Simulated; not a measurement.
CdI₂:
```yaml
crystal:
  lattice:
    - [4.26461, 0.00000, 0.00000]
    - [-2.13231, 3.69326, 0.00000]
    - [0.00000, 0.00000, 20.94993]
  atoms:
    - { symbol: Cd, position: [0.66667, 0.33333, 0.33310] }
    - { symbol: Cd, position: [0.33333, 0.66667, 0.66690] }
    - { symbol: Cd, position: [0.00000, 0.00000, 0.00000] }
    - { symbol: I, position: [0.33333, 0.66667, 0.08196] }
    - { symbol: I, position: [0.66667, 0.33333, 0.91804] }
    - { symbol: I, position: [0.33333, 0.66667, 0.41505] }
    - { symbol: I, position: [0.66667, 0.33333, 0.58495] }
    - { symbol: I, position: [0.00000, 0.00000, 0.25113] }
    - { symbol: I, position: [0.00000, 0.00000, 0.74887] }
```

Relaxed with r²SCAN+D4.

Question: Map the valence electron density (e/Å³), cut off at 0.9 on the plane through (0.667, 0.333, 0.333) spanned by u = [0, 0, 1] and v = [1, -1, 0] in lattice vectors, from r²SCAN+D4 in a plane-wave PAW code.

Answer: x is the fraction of u, y of v (the angle between them is 90°; rows are the nearest grid lines); atoms in the plane: Cd at (0.00, 0.00), Cd at (0.33, 0.67), Cd at (0.67, 0.33), I at (0.75, 0.67), I at (0.58, 0.00), I at (0.08, 0.67), I at (0.25, 0.00), I at (0.92, 0.33), I at (0.42, 0.33).
```
y \ x   0.000  0.100  0.175  0.275  0.375  0.450  0.550  0.625  0.725  0.825  0.900   1.00
------  -----  -----  -----  -----  -----  -----  -----  -----  -----  -----  -----  -----
1.00    0.900  0.024  0.101  0.900  0.019  0.012  0.900  0.900  0.017  0.005  0.023  0.900
0.919   0.900  0.049  0.071  0.900  0.030  0.018  0.790  0.634  0.043  0.008  0.030  0.900
0.838   0.219  0.266  0.034  0.361  0.076  0.023  0.192  0.189  0.241  0.025  0.034  0.219
0.757   0.084  0.900  0.027  0.146  0.342  0.021  0.033  0.043  0.900  0.067  0.024  0.084
0.703   0.086  0.900  0.032  0.163  0.900  0.015  0.013  0.021  0.900  0.097  0.017  0.086
0.622   0.084  0.900  0.031  0.153  0.840  0.018  0.013  0.022  0.900  0.094  0.020  0.084
0.541   0.065  0.662  0.019  0.082  0.237  0.078  0.021  0.048  0.636  0.048  0.110  0.065
0.459   0.064  0.109  0.010  0.043  0.392  0.404  0.023  0.156  0.190  0.027  0.661  0.064
0.378   0.084  0.020  0.005  0.022  0.835  0.900  0.017  0.770  0.165  0.031  0.900  0.084
0.297   0.086  0.016  0.005  0.021  0.868  0.900  0.017  0.878  0.170  0.032  0.900  0.086
0.243   0.084  0.024  0.008  0.052  0.552  0.725  0.037  0.350  0.114  0.025  0.900  0.084
0.162   0.219  0.033  0.027  0.296  0.157  0.163  0.197  0.273  0.058  0.014  0.267  0.219
0.0811  0.900  0.030  0.070  0.900  0.037  0.029  0.791  0.657  0.029  0.007  0.049  0.900
0.000   0.900  0.024  0.101  0.900  0.019  0.012  0.900  0.900  0.017  0.005  0.023  0.900
```

The density is the valence pseudo-density with augmentation charge, so density and ELF within about 1 Å of a nucleus are not all-electron values.

Space group P-3m1. The workflow started from a Materials Project entry (that database holds measured and hypothetical structures alike); the Crystallography Open Database files this formula in space group No. 164, but the cells were not matched. Its standing as an ambient phase is unchecked. Symmetry was held in the r²SCAN+D4 relaxation; its stability against distortions is not shown here. Scalar-relativistic: spin–orbit coupling is off unless named, which matters more the heavier the elements.

Potentials: the later of the program's two PAW sets.
